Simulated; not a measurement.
NaBr (rock salt), relaxed and computed with several functionals (plane waves, PAW). Much of their spread follows the volume that each gives.

| functional | V (Å³/atom) | B₀ by P(V) fit (GPa) |
|---|---|---|
| HSE06 | 26.87 | 20.4 |
| PBEsol | 26.02 | 21.5 |
| r²SCAN | 26.30 | ? |
| LDA | 24.20 | 26.5 |
| PBE | 27.48 | 19.4 |

Task: Fit a straight line to ln B₀ against ln V and predict the withheld value.

Result: Least squares on the 4 shown rows: ln B₀ = -2.46 × ln V + (11.107), with a scatter of 1 %. For r²SCAN this gives 21.4. The run itself gave 22.4, outside the scatter: the line misses something about this case.

All cells were relaxed under the symmetry of their starts (and spin orders); stability against distortions was not tested throughout. Spin–orbit coupling is left out wherever it is not named.

Potentials: the later of the program's two PAW sets.

The program is a plane-wave DFT code.
